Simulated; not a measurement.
Raman lines of transverse zone-centre modes from PBE (plane waves, PAW):

```
ω (cm⁻¹)  relative intensity
--------  ------------------
99                       1.4
112                      2.0
114                      1.9
139                       11
140                      0.6
167                       22
193                       32
215                       41
269                       46
274                      4.1
310                       10
322                       15
339                       50
389                       41
390                       56
395                      100
436                       76
443                       31
449                       32
477                       10
578                      3.1
619                      0.5
```

### Question
Which of these materials gives this?
(A) LaScO3, Pnma (La on 4c, O on 8d, Sc on 4b, O on 4c)
(B) CdO, rock salt
(C) BaHfO3, cubic perovskite
(D) La2O3, La2O3 or Ni2Al3 type

### Answer
A, LaScO3, Pnma (La on 4c, O on 8d, Sc on 4b, O on 4c)

The cell was relaxed with PBE under the symmetry of its start. No spin polarisation was allowed. Scalar-relativistic: spin–orbit coupling is off unless named, which matters more the heavier the elements.

Potentials: the later of the program's two PAW sets.
